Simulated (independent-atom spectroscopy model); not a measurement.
KNaW₄O₁₂: microprobe k-ratios

Material: KNaW₄O₁₂, density 6.809 g/cm³ (from a DFT-relaxed cell). k-ratios are calculated against notional pure-element standards by Monte Carlo with 8000 tracks; absorption is included, secondary fluorescence is not, and H to Be give no line. Absorption of lines under 1 keV comes from tables that are poor there, so their k-ratios are uncertain by tens of per cent; lines near an edge of the matrix are ill-defined too.

Beam 20 keV at normal incidence, take-off angle 40°.

```
 line  mass share (%)  k-ratio  k / mass fraction  escaping fraction  mean depth (nm)
 K Kα             4.0   0.0313               0.79               0.65              400
Na Kα             2.3   0.0113               0.49               0.31              440
 W Lα            74.3    0.648               0.87               0.96              300
 O Kα            19.4   0.0657               0.34               0.14              460
```

Run: 0.80 s of CPU time on 1 thread of Intel(R) Xeon(R) Processor @ 2.60GHz (shared host), peak memory 0.87 GiB. The time includes the standards where they had not yet been cached.
